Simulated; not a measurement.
How far is this Ti₃Sb₄ from the hull?

Theory: DFT PBE, scalar-relativistic, plane waves, PAW. Settings: cutoff 420 eV, Γ-centred meshes spaced at most about 0.3 Å⁻¹, and about 0.25 Å⁻¹ or finer for metals (2π included), Gaussian smearing. No spin polarisation.

Energies over the elements count from the elements' standard structures at the same level, with no fitted energy shifts.

These are static total energies at zero pressure. These runs have no spin–orbit coupling, which can matter for Sb.

The competitors are the elements and 5 reference phases of this chemical system (from databases or known types: Ti2Sb, Ti3Sb, Ti5Sb3, TiSb, TiSb2), relaxed at the same level; other known phases may be missing.

The candidate was reached from: random cell.

```xyz
7
Lattice="-3.3999 3.3999 3.3999 3.3999 -3.3999 3.3999 3.3999 3.3999 -3.3999" Properties=species:S:1:pos:R:3 pbc="T T T"
Ti    3.3999    0.0000    0.0000
Ti    0.0000    3.3999    0.0000
Ti    0.0000    0.0000    3.3999
Sb    1.6999    1.6999    1.6999
Sb    1.6999    1.6999   -1.6999
Sb    1.6999   -1.6999    1.6999
Sb   -1.6999    1.6999    1.6999
```

The lowest competing mixture at this composition:

```tsv
phase	space group	source	share of atoms	ΔE_f (eV/atom)
TiSb	P6_3/mmc (No. 194)	COD	0.5714	-0.469
TiSb2	I4/mcm (No. 140)	Materials Project	0.4286	-0.393
```

Task: What are the hull's energy here, the candidate's formation energy and its margin?

Result: The hull lies at -0.436 eV/atom, the weighted sum of the last column. The candidate has -0.088 eV/atom, which is 0.35 eV/atom above it. The candidate matches no cell in the subsets of the Crystallography Open Database and the Materials Project at hand. A phase this far over the hull is unlikely to be made.
